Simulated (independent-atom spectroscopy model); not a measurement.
## Angle-resolved photoemission from 1.5 nm MoSe₂ on Si

Calculated: angle-resolved photoelectron peak ratio of a uniform film on a substrate, with effective attenuation lengths from TPP-2M inelastic mean free paths (nominal band gaps) corrected for elastic scattering by the single-scattering albedo, Dirac-Hartree-Slater cross sections, magic-angle geometry in the dipole approximation. Angles are from the surface normal. Film MoSe₂ (6.67 g/cm³) on Si (2.33 g/cm³), photon energy 1486.7 eV, peaks Mo 3p3/2 (film) and Si 2s (substrate).

Attenuation lengths: 1.66 nm for the film peak in the film, 1.97 nm for the substrate peak in the film and 2.75 nm in the substrate.

The ratio is R = R∞·[1 − exp(−d/(L_f cos θ))]/exp(−d/(L_s cos θ)), with L_f and L_s the first two lengths and R∞ = 1.201 the ratio of the bulk signals, which holds the third.

```
emission angle (°)  film/substrate ratio
                 0                  1.53
                10                  1.56
                20                  1.67
                30                  1.87
                40                  2.24
                45                  2.54
                50                  2.96
                55                  3.58
```
